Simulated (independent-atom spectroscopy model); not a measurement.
## X-ray reflectivity of IrO₂ / MoS₂ / Al / In / MgO

Model calculation of the specular X-ray reflectivity by Parratt recursion with Névot-Croce roughness and Henke factors; no beam divergence or background; θ is the grazing angle of incidence, not 2θ. Photon energy 10000 eV; layers from the top.

```tsv
layer	density (g/cm³)	thickness (nm)	roughness of its top (nm)
IrO₂	11.48	19.3	0.62
MoS₂	4.82	8.12	0.28
Al	2.36	1.77	0.22
In	6.95	36	0.14
MgO	3.58	substrate	0.22
```

(θ (°), log₁₀ R): (0.060, -0.01), (0.070, -0.01), (0.080, -0.01), (0.090, -0.01), (0.100, -0.02), (0.110, -0.02), (0.120, -0.02), (0.130, -0.02), (0.140, -0.02), (0.150, -0.02), (0.160, -0.03), (0.170, -0.03), (0.180, -0.03), (0.190, -0.03), (0.200, -0.04), (0.210, -0.04), (0.220, -0.04), (0.230, -0.04), (0.240, -0.05), (0.250, -0.05), (0.260, -0.06), (0.270, -0.06), (0.280, -0.07), (0.290, -0.08), (0.300, -0.09), (0.310, -0.10), (0.320, -0.12), (0.330, -0.15), (0.340, -0.19), (0.350, -0.27), (0.360, -0.39), (0.370, -0.64), (0.380, -0.92), (0.390, -1.03), (0.400, -1.19), (0.410, -1.20), (0.420, -1.10), (0.430, -1.11), (0.440, -1.19), (0.450, -1.15), (0.460, -1.10), (0.470, -1.16), (0.480, -1.37), (0.490, -1.69), (0.500, -1.97), (0.510, -2.31), (0.520, -2.96), (0.530, -2.17), (0.540, -1.68), (0.550, -1.49), (0.560, -1.47), (0.570, -1.53), (0.580, -1.57), (0.590, -1.60), (0.600, -1.69), (0.610, -1.94), (0.620, -2.47), (0.630, -3.72), (0.640, -3.01), (0.650, -2.66)

The reflectivity stays below one half from 0.36° on. Away from its ends the grid shows 4 minima deeper than 0.02 in log₁₀ R, and log₁₀ R is -2.7 at 0.65°.
